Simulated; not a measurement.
Relaxed SrSnO3 (cubic perovskite):

```yaml
crystal:
  lattice:
    - [4.06001, 0.00000, 0.00000]
    - [0.00000, 4.06001, 0.00000]
    - [0.00000, 0.00000, 4.06001]
  atoms:
    - { symbol: Sr, position: [0.50000, 0.50000, 0.50000] }
    - { symbol: Sn, position: [0.00000, 0.00000, 0.00000] }
    - { symbol: O, position: [0.50000, 0.00000, 0.00000] }
    - { symbol: O, position: [0.00000, 0.50000, 0.00000] }
    - { symbol: O, position: [0.00000, 0.00000, 0.50000] }
```

In each cell atom 3 (O, nearest neighbour Sn at 2.030 Å; its periodic images, 4.1 Å or more away, move with it) moves by s·(0.577, 0.577, 0.577) (along Cartesian [111]), the rest being held.

Method: r2SCAN (plane waves to 500 eV, PAW, scalar-relativistic). k mesh 7×7×7 (Γ-centred), Fermi-Dirac smearing 0.05 eV. The energy includes the smearing's −TS. SrSnO3 was relaxed with its symmetry unable to fall. This is one of several known forms of SrSnO3; the measured ambient cells at hand have space group No. 62. The zero of ΔE is the undisplaced structure.

| s (Å) | ΔE (meV/cell) |
|---|---|
| -0.200 | 210.1 |
| -0.160 | 134.2 |
| -0.120 | 75.4 |
| -0.080 | withheld |
| -0.040 | 8.4 |
| 0.000 | 0.0 |
| 0.040 | 8.4 |
| 0.080 | withheld |
| 0.120 | 75.4 |
| 0.160 | 134.2 |
| 0.200 | 210.1 |

Q: Fit an even polynomial form (powers 2, 4) to the given rows and predict ΔE at s = 0.080.

A: Least squares on the 9 given rows: ΔE = (5226)·s² + (662.6)·s⁴, in meV/cell with s in Å; root-mean-square residual 0.02 meV/cell. At 0.080 the fit gives 33.5 meV/cell; the calculation gives 33.5 meV/cell, the same to the digits shown. The quadratic term alone would give 33.4 meV/cell.

(For displaced atoms, the force is minus the slope of the energy, and its curvature is a force constant, which sets phonon frequencies.)
